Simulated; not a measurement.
Here is the system:

BN:
```cif
data_BN
_chemical_formula_sum 'N1 B1'
_space_group_name_H-M_alt 'P 1'
_space_group_IT_number 1
_cell_length_a 2.46260
_cell_length_b 2.46260
_cell_length_c 2.46260
_cell_angle_alpha 60.000
_cell_angle_beta 60.000
_cell_angle_gamma 60.000
loop_
_space_group_symop_operation_xyz
  'x, y, z'
loop_
_atom_site_label
_atom_site_type_symbol
_atom_site_fract_x
_atom_site_fract_y
_atom_site_fract_z
_atom_site_occupancy
N1 N 0.00000 0.00000 0.00000 1
B1 B 0.50000 0.50000 0.50000 1
```

This is the PBEsol-relaxed structure.

Task: All from DFT-PBEsol with PAW potentials, unless another level is named. Predict the Born charges (a third of the trace).

Result: N -3.84, B +3.84 e.

Task: Next, the electronic dielectric constant ε∞ (DFPT)?

Result: 8.56.

Space group Fm-3m (rock salt). The start of the workflow was typed in or built on a structure type; neither database checked (COD, Materials Project) lists it. It is not the phase usual at ambient conditions (space group No. 186, 194, 216). The PBEsol relaxation kept the symmetry of its start. At this level the phase is dynamically unstable (imaginary phonons). Its formation energy is positive at this level.

Potentials: the later of the program's two PAW sets.
